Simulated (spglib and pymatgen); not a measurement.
Space group I-4 (No. 82); a = b = 6.0137 Å, c = 11.9234 Å, α = β = γ = 90.00°

```
atom  site  symmetry       x       y       z
----  ----  --------  ------  ------  ------
Zn      2a      -4..  0.0000  0.0000  0.0000
Ga      2b      -4..  0.0000  0.0000  0.5000
Ga      2d      -4..  0.5000  0.0000  0.2500
Te      8g         1  0.2349  0.2619  0.3676
```

The cell is strained by -2 % along [001]; perpendicular directions and fractional coordinates are kept.

Task: Which space group has the crystal after this change?

Result: Tetragonal, point group -4 (order 4, from 4), Pearson symbol tI14. Sites in one of the equivalent settings:

Space group I-4 (No. 82); a = b = 6.0137 Å, c = 11.6849 Å, α = β = γ = 90.00°

```
atom  site  symmetry       x       y       z
----  ----  --------  ------  ------  ------
Zn      2a      -4..  0.0000  0.0000  0.0000
Ga      2b      -4..  0.0000  0.0000  0.5000
Ga      2d      -4..  0.5000  0.0000  0.2500
Te      8g         1  0.2349  0.2619  0.3676
```

The structure is the DFT-relaxed one (GGA, GGA+U or r2SCAN) of Materials Project entry mp-15777. (spglib and pymatgen; tolerance 0.01 Å.)
